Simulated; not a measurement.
## What DFT gives for CsCl

```
Cs Cl
1.0
     0.00000    3.27593    3.27593
     3.27593    0.00000    3.27593
     3.27593    3.27593    0.00000
Cs Cl
1 1
Direct
  0.00000 0.00000 0.00000
  0.50000 0.50000 0.50000
```

Level: PBEsol, spin-orbit coupling; 420 eV; 7×7×7 Γ-centred mesh; fermi-dirac occupations (width 0.1 eV); the program, fixed geometry.

The state carries no moments; the state need not be the lowest.

Charges: Bader charges in e: Cs +0.81, Cl -0.81. In the mean Cs gives up most and Cl takes most.
Electronic structure: The gap is 4.87 eV, direct at the points sampled. A semilocal functional usually gives too small a gap.
Stress: The pressure is 3.4 GPa (compression positive), so with the atoms held at these fractions the cell would first expand.
Relaxing would lower it.

Origin: a known structure type with other elements, at an estimated volume, so it need not be a known compound.

Cost: the run behind this (2 atoms in its input) took 10 s of wall time on 2 threads (processor not recorded). The program was a development build.
